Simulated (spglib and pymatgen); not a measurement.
Space group I4/mmm (No. 139); a = b = 4.1674 Å, c = 9.5403 Å, α = β = γ = 90.00°

```
atom  site  symmetry       x       y       z
----  ----  --------  ------  ------  ------
Y       2a     4/mmm  0.0000  0.0000  0.0000
Si      4e       4mm  0.0000  0.0000  0.3673
Ru      4d      -4m2  0.0000  0.5000  0.2500
```

Task: Generate every atomic position in the conventional cell.

Result: 10 atoms, in fractional coordinates:

```csv
atom,x,y,z
Y,0.0000,0.0000,0.0000
Y,0.5000,0.5000,0.5000
Si,0.0000,0.0000,0.3673
Si,0.0000,0.0000,0.6327
Si,0.5000,0.5000,0.1327
Si,0.5000,0.5000,0.8673
Ru,0.0000,0.5000,0.2500
Ru,0.0000,0.5000,0.7500
Ru,0.5000,0.0000,0.2500
Ru,0.5000,0.0000,0.7500
```

The structure is the DFT-relaxed one (GGA, GGA+U or r2SCAN) of Materials Project entry mp-568673. (spglib and pymatgen; tolerance 0.01 Å.)
